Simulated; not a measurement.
## PaIr3 (TiAl3-type structure)

Method: PBEsol, scalar-relativistic; collinear spin; PAW, 420 eV, Γ-centred 10×10×10 mesh, 0.05 eV Gaussian smearing; PAW files: the program's generated set soft_2.

```cif
data_structure
_symmetry_space_group_name_H-M 'I4/mmm'
_symmetry_Int_Tables_number 139
_cell_length_a 4.0477
_cell_length_b 4.0477
_cell_length_c 8.1242
_cell_angle_alpha 90.000
_cell_angle_beta 90.000
_cell_angle_gamma 90.000
_cell_volume 133.11
loop_
_atom_site_label
_atom_site_type_symbol
_atom_site_symmetry_multiplicity
_atom_site_Wyckoff_symbol
_atom_site_fract_x
_atom_site_fract_y
_atom_site_fract_z
_atom_site_occupancy
Pa1 Pa 2 a 0.00000 0.00000 0.00000 1
Ir1 Ir 2 b 0.50000 0.50000 0.00000 1
Ir2 Ir 4 d 0.00000 0.50000 0.25000 1
```

This is a trial structure; measured cells of the compound in the Crystallography Open Database are in space group Pm-3m.

Magnetic state: non-magnetic, site spin moments none.

Question: Which orbitals carry the states at the Fermi level, and how many states are there?

Answer: Within 0.1 eV of it: Ir 5d 75 %, Pa 5f 10 %, Pa 6d 8 % (shares among the projected shells; no valence p shell of Ir is among them; no valence p shell of Pa is among them). The Fermi level sits on a steep edge: the density of states is 2.3, 3.8 and 5.1 states/eV per cell at −0.1, 0 and +0.1 eV.

Density of states (tetrahedra, averaged over 0.3 eV; states/eV per cell of 4 atoms; energy in eV from the Fermi level):

| E (eV) | DOS |
| --- | --- |
| -5.80 | 4.0 |
| -5.50 | 4.6 |
| -5.20 | 4.7 |
| -4.90 | 5.4 |
| -4.60 | 4.5 |
| -4.30 | 4.9 |
| -4.00 | 5.0 |
| -3.70 | 4.7 |
| -3.40 | 5.4 |
| -3.10 | 5.3 |
| -2.80 | 6.0 |
| -2.50 | 7.1 |
| -2.20 | 5.9 |
| -1.90 | 5.4 |
| -1.60 | 6.1 |
| -1.30 | 6.4 |
| -1.00 | 4.1 |
| -0.70 | 4.1 |
| -0.40 | 3.1 |
| -0.10 | 2.9 |
| 0.20 | 4.2 |
| 0.50 | 1.9 |
| 0.80 | 3.0 |
| 1.10 | 3.5 |
| 1.40 | 5.8 |
| 1.70 | 11.4 |
| 2.00 | 16.6 |
| 2.30 | 8.9 |
| 2.60 | 2.6 |
| 2.90 | 3.3 |
| 3.20 | 2.5 |
| 3.50 | 1.8 |
| 3.80 | 1.5 |
| 4.10 | 1.7 |
| 4.40 | 2.1 |
| 4.70 | 2.8 |
| 5.00 | 2.0 |

Scalar-relativistic only: spin–orbit splittings of the heavy atoms' levels are missing. The run wasn't fully tested for a lower electronic state. The starting moments died out; a magnetic state reached from other starts isn't excluded.

Cost: the run behind this (4 atoms in its input, 2 SCF iterations) needed 32 s of wall time on 4 threads (processor not recorded). The program was a development build.
